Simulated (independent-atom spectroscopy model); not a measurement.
## X-ray reflectivity of Co / TiO₂ / Ir / Be / InP

Calculated: specular X-ray reflectivity by Parratt recursion with Névot-Croce roughness and Henke factors; no beam divergence or background; θ is the grazing angle of incidence, not 2θ. Photon energy 8047.8 eV; layers from the top.

```tsv
layer	density (g/cm³)	thickness (nm)	roughness of its top (nm)
Co	7.72	28.9	0.6
TiO₂	3.74	3.63	0.61
Ir	20.93	28.7	0.67
Be	1.82	13.3	0.84
InP	4.81	substrate	0.88
```

```
θ (°)  log₁₀ R
 0.06    -0.02
 0.07    -0.02
 0.08    -0.03
 0.09    -0.03
  0.1    -0.04
 0.11    -0.04
 0.12    -0.04
 0.13    -0.05
 0.14    -0.05
 0.15    -0.06
 0.16    -0.06
 0.17    -0.07
 0.18    -0.07
 0.19    -0.08
  0.2    -0.08
 0.21    -0.09
 0.22    -0.09
 0.23    -0.10
 0.24    -0.11
 0.25    -0.12
 0.26    -0.13
 0.27    -0.14
 0.28    -0.15
 0.29    -0.16
  0.3    -0.17
 0.31    -0.19
 0.32    -0.21
 0.33    -0.24
 0.34    -0.28
 0.35    -0.32
 0.36    -0.39
 0.37    -0.48
 0.38    -0.57
 0.39    -0.63
  0.4    -0.68
 0.41    -0.81
 0.42    -1.11
 0.43    -1.48
 0.44    -1.23
 0.45    -0.90
 0.46    -0.77
 0.47    -0.77
 0.48    -0.90
 0.49    -1.18
  0.5    -1.77
 0.51    -1.91
 0.52    -1.26
 0.53    -0.95
 0.54    -0.81
 0.55    -0.79
```

The reflectivity stays below one half from 0.35° on. Away from its ends the grid shows 2 minima deeper than 0.02 in log₁₀ R, and log₁₀ R is -0.8 at 0.55°.
